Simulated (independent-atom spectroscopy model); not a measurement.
## Na₆MgCl₈: calculated X-ray and electron spectroscopy data

Density 2.147 g/cm³ (from a DFT-relaxed cell); formula mass 446 g/mol; mass fractions Na 30.9 %, Mg 5.5 %, Cl 63.6 %.

**Electron mean free paths.** Calculated: TPP-2M for λ, Dirac partial waves of free atoms for elastic scattering, and the effective attenuation length L = λ(1 − 0.738 ω), ω being the single-scattering albedo. The TPP-2M gap parameter is set to 0, which shortens the paths if the solid is an insulator. Both formulas are extrapolated above 2 keV.

TPP-2M valence count per formula unit: 64; free-electron plasmon energy 16.0 eV.

```
energy (eV)  inelastic λ (nm)  elastic (nm)  transport (nm)  albedo  attenuation length (nm)
        216             0.804         0.791            2.19   0.269                    0.645
        500              1.43          1.29            6.23   0.187                     1.23
        584              1.60          1.42            7.72   0.172                     1.40
        700              1.84          1.59            9.92   0.156                     1.63
       1200              2.79          2.27            21.9   0.113                     2.56
       2000              4.21          3.26            47.9   0.081                     3.96
       5000              9.02          6.64             214   0.041                     8.75
      10000              16.3          12.0             702   0.023                     16.0
```

**Photoelectron survey.** Peak areas are calculated for a homogeneous solid (computed cross sections, dipole angular factors, TPP-2M paths, tabulated binding energies of the elements, no chemical shifts). The TPP-2M gap parameter is set to 0, which shortens the paths if the solid is an insulator. Listed are full shells bound by more than 14 eV, with kinetic energy above 150 eV and area above 1 % of the strongest (a doublet is listed only if both partners pass the cuts on binding and kinetic energy, and then whole if its stronger partner passes 1 %); Auger lines and the 2s levels of N, O and F are left out, and shallow levels are bands in real solids.

Conditions: photon energy 1486.7 eV, 60° between source and analyser.

```tsv
binding energy (eV)	assignment	relative intensity
18.0	Cl 3s	7.3
30.5	Na 2p	5.4
49.3	Mg 2p	1.5
63.5	Na 2s	12.4
88.6	Mg 2s	2.8
200.0	Cl 2p3/2	51.8
202.0	Cl 2p1/2	26.5
270.0	Cl 2s	58.9
1070.8	Na 1s	100.0
1303.0	Mg 1s	12.8
```
